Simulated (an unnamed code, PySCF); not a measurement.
**Data sheet of CH3Te (SMILES C[Te], multiplicity 2)**

| quantity | value | level | conditions |
|---|---|---|---|
| dipole moment | 1.24 D | PBE/def2-TZVPD, PySCF | [1] |
| dipole moment | 1.23 D | PBE/def2-TZVPD, PySCF | [2] |
| dipole moment | 1.25 D | PBE0/def2-TZVPD, PySCF | [2] |
| mean static polarisability | 57.7 bohr³ | PBE/def2-TZVPD, PySCF | [1] |
| mean static polarisability | 57.8 bohr³ | PBE/def2-TZVPD, PySCF | [2] |
| mean static polarisability | 55.7 bohr³ | PBE0/def2-TZVPD, PySCF | [2] |
| atomisation energy | 363.9 kcal/mol | CCSD(T)/CBS(def2-TZVPP,def2-QZVPP) + [CCSDT(Q) - CCSD(T)]/def2-TZVPP, the unnamed code | [3] |

[1] gas phase, geometry r2SCAN-D4/def2-TZVP. [2] gas phase, geometry B3LYP-D3(BJ)/def2-TZVP. [3] electronic, to ground-state atoms. No spin-orbit coupling.

Levels differ between rows, so values are not all on one footing.

The unnamed code is an electronic-structure program.
